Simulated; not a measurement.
**Question.** Each is relaxed and computed with DFT-r²SCAN with PAW potentials. Which is the only one without a band gap?
(A) KTaO3, cubic perovskite
(B) TaAs, I4_1md (Ta on 4a, As on 4a)
(C) AlGaAs2, R3m (Al on 3a, Ga on 3a, As on 3a, As on 3a)
(D) K3BAs2, C2/c (K on 8f, K on 4e, B on 4e, As on 8f)

**Answer.** B, TaAs, I4_1md (Ta on 4a, As on 4a). TaAs: no gap (a semimetal, with bands that cross near the Fermi level); KTaO3: gap 2.63 eV (indirect); K3BAs2: gap 1.84 eV (indirect); AlGaAs2: gap 1.34 eV (direct). Standing as an ambient phase not checked: K3BAs2, C2/c (K on 8f, K on 4e, B on 4e, As on 8f); AlGaAs2, R3m (Al on 3a, Ga on 3a, As on 3a, As on 3a). Perhaps ordered models of mixed-site phases: AlGaAs2, R3m (Al on 3a, Ga on 3a, As on 3a, As on 3a). All cells were relaxed under the symmetry of their starts (and spin orders); stability against distortions was not tested throughout. Rows with no word on spin ran without spin polarisation. Spin–orbit coupling is left out wherever it is not named.

Potentials: the later of the program's two PAW sets.
